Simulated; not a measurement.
Values for one crystal, relaxed and computed with plane-wave PAW PBEsol; other levels are named.

```yaml
volume_per_atom: 17.20 Å³
electronic_character: metallic (no gap)
Bulk modulus (Birch–Murnaghan fit): 110 GPa
Density of states at the Fermi level: 0.29 states/eV per atom (mean over ±0.08 eV)
Pressure derivative B′: 5.7
mechanical_stability: unstable (C has a negative eigenvalue)
Gap with spin–orbit coupling: none (metallic)
```

Task: Which of these materials gives this?
A. Fe, bcc (W type)
B. Ag, A15 (β-W type)
C. Sn, β-Sn type
D. Eu, P6_3/mmc (Eu on 2d)

Result: B, Ag, A15 (β-W type)

Space group Pm-3n (A15 (β-W type)). The start of the workflow was typed in or built on a structure type; neither database checked (COD, Materials Project) lists it. It is not the phase usual at ambient conditions (space group No. 225). Symmetry was held in the PBEsol relaxation. The run is not spin-polarised. Spin–orbit coupling is left out wherever it is not named.

Potentials: the earlier of the program's two PAW sets. The files were generated under PBE; for other functionals the program regenerates the frozen cores, and for LDA and PBEsol the local potential too.
